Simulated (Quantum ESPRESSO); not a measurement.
```
CELL_PARAMETERS angstrom
     11.39591     0.00000     0.00000
      0.00000     4.73753     0.00000
      0.00000     0.00000     7.83341
ATOMIC_POSITIONS crystal
  Sr 0.83164 0.25000 0.13137
  Sr 0.16836 0.75000 0.86863
  Sr 0.66836 0.75000 0.63137
  Sr 0.33164 0.25000 0.36863
  Br 0.39118 0.75000 0.62209
  Br 0.60882 0.25000 0.37791
  Br 0.10882 0.25000 0.12209
  Br 0.89118 0.75000 0.87791
  Br 0.12597 0.25000 0.62510
  Br 0.87403 0.75000 0.37490
  Br 0.37403 0.75000 0.12510
  Br 0.62597 0.25000 0.87490
```
The cell comes from the Materials Project (a computed structure). It is SrBr2 in Pnma; whether this form has been observed was not checked. Stability against distortions was not tested.

A lattice sum over point charges, one formal value an element (Sr +2, Br -1), with no Sternheimer factor, costs far less than a self-consistent run. Taken along the main axis of each site's self-consistent tensor, it gives:

| site | V along that axis, point charges (a.u.) |
|---|---|
| Sr (atoms 1, 2, 3, 4) | 0.000 |
| Br1 (atoms 5, 6, 7, 8) | 0.010 |
| Br2 (atoms 9, 10, 11, 12) | -0.013 |

Problem. How do the values of PBE PAW (JTH datasets; density from pw.x of a modified build of Quantum ESPRESSO, gradients reconstructed from it by a script) compare?

Solution. 
```json
[
 {"site": "Sr", "Vzz, PAW (a.u.)": "0.148", "PAW over point charges": "–"},
 {"site": "Br1", "Vzz, PAW (a.u.)": "0.343", "PAW over point charges": "34"},
 {"site": "Br2", "Vzz, PAW (a.u.)": "-0.533", "PAW over point charges": "40"}
]
```
  Cores are frozen. Against all-electron runs on small test molecules, this scheme's |Vzz| missed by −5 % on Br. Sr had no test against all-electron runs.
